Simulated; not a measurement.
A relaxation computed with an electronic-structure code, from input to last step.

```yaml
crystal:
  lattice:
    - [0.0, 2.9732154248, 2.9732154248]
    - [2.9732154248, 0.0, 2.9732154248]
    - [2.9732154248, 2.9732154248, 0.0]
  atoms:
    - { symbol: Zr, position: [0.0, 0.0, 0.0] }
    - { symbol: Pb, position: [0.5, 0.5, 0.5] }
basis:
  ecutwfc: 420
kpoints:
  mp_grid: { grid: [12, 12, 12] }
hamiltonian:
  xc: pbe
scf:
  occupations: { method: gaussian, width: 0.1 }
output:
  forces: true
  stress: true
  eigenvalues: true
relax:
  adjacent_minimum: "off"
  f_tol: 0.01
  max_steps: 60
  cell: { stress_tol: 0.1 }
```

```bash
dft run input.yaml --threads 1 --pin off --max-ram 2560MiB --backend cpu --events-out ev --progress --plain --runs-dir out
```

The calculation used an electronic-structure code, DFT PBE, scalar-relativistic, plane waves, PAW.

Of 4 frames 3 are shown, positions in Å and forces in eV/Å; the SCF threshold varies from step to step. Steps run on the plane waves of an earlier cell, with a Pulay correction in the pressure. The basis is chosen afresh for the last frame, the zero of the energies, and at times for earlier ones too; energy and pressure step there, also at an unchanged geometry. The mark taken_back stands on steps that the optimiser undid.

```xyz
2
Lattice="0.0000 2.9732 2.9732 2.9732 0.0000 2.9732 2.9732 2.9732 0.0000" Properties=species:S:1:pos:R:3:forces:R:3 pbc="T T T" step=1 free_energy_over_end_meV_per_atom=0.07 pressure_GPa=0.26
Zr    0.0000    0.0000    0.0000    0.0000    0.0000    0.0000
Pb    2.9732    2.9732    2.9732    0.0000    0.0000    0.0000
2
Lattice="0.0000 2.9804 2.9804 2.9804 0.0000 2.9804 2.9804 2.9804 0.0000" Properties=species:S:1:pos:R:3:forces:R:3 pbc="T T T" step=2 free_energy_over_end_meV_per_atom=0.13 pressure_GPa=-0.32 taken_back
Zr    0.0000    0.0000    0.0000    0.0000    0.0000    0.0000
Pb    2.9804    2.9804    2.9804    0.0000    0.0000    0.0000
2
Lattice="0.0000 2.9765 2.9765 2.9765 0.0000 2.9765 2.9765 2.9765 0.0000" Properties=species:S:1:pos:R:3:forces:R:3 pbc="T T T" step=4 free_energy_over_end_meV_per_atom=0.00 pressure_GPa=0.00
Zr    0.0000    0.0000    0.0000    0.0000    0.0000    0.0000
Pb    2.9765    2.9765    2.9765    0.0000    0.0000    0.0000
```

It took 7 s on 1 thread of Intel(R) Xeon(R) Platinum 8559C (Emerald Rapids), with other jobs on the host, peak memory 0.45 GiB.

Spin–orbit coupling is left out, which can shift energies with elements as heavy as these.